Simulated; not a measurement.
MnF$_{2}$ (rutile, P4_2/mnm) under volume change, PBEsol (plane waves, PAW), shape and atoms relaxed at each volume.

| V (Å³/atom) | E − E(relaxed) (meV/atom) | P (GPa) | gap on the k-mesh (eV) |
|---|---|---|---|
| 11.694 | 36.1 | 10.91 | 1.82 |
| 12.080 | 15.1 | 6.65 | 1.90 |
| 12.465 | 3.6 | 3.04 | 1.98 |
| 12.851 | 0.0 | -0.01 | 2.04 |
| 13.236 | 3.2 | -2.56 | 2.04 |
| 13.622 | 11.9 | -4.65 | 2.03 |
| 14.007 | 25.2 | -6.30 | 2.00 |

Task: What does a third-order Birch–Murnaghan fit give for V₀, B₀ and B′?

Result: V₀ = 12.85 Å³/atom, B₀ = 91.5 GPa, B′ = 5.0.

The PBEsol relaxation kept the symmetry of its start, as lowered by the spin order; of distortions, only those at the zone centre were tested. Spin order of the final state: antiferromagnetic, chosen from 5 collinear starts compared on coarse meshes (ties went to the first, and starts can fall back to one state), not a proven ground state. No Hubbard U is applied.

Potentials: the later of the program's two PAW sets.
